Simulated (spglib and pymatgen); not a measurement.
A powder of CaSi$_{3}$Ir is tetragonal.

Simulated powder pattern, Cu Kα, λ = 1.54184 Å (kinematic, ideal powder, no thermal factors, no anomalous dispersion; the 18 strongest lines at most, above 1 %, up to 2θ = 90°):

```csv
2θ (°),I/Imax (%)
17.94,40
23.06,100
30.17,39
34.63,68
35.33,38
43.19,36
47.12,15
47.94,30
49.52,28
51.08,20
56.50,33
62.74,12
64.74,12
69.07,17
73.68,7.6
74.10,9.0
82.64,13
89.43,9.8
```

Index the lines and give the lattice centring and cell parameters.

Centring I, a = b = 4.1890 Å, c = 9.8866 Å, α = β = γ = 90.00°. Lines: 17.94° (002), 23.06° (101), 30.17° (110), 34.63° (103), 35.33° (112), 43.19° (200), 47.12° (202), 47.94° (114), 49.52° (211), 51.08° (105), 56.50° (213), 62.74° (220), 64.74° (116), 69.07° (215), 73.68° (303), 74.10° (312), 82.64° (314), 89.43° (323). The structure behind the pattern has space group I4mm (No. 107); the lines alone need not fix it.

The structure is the DFT-relaxed one (GGA, GGA+U or r2SCAN) of Materials Project entry mp-1068653. By spglib and pymatgen, symprec 0.01 Å.
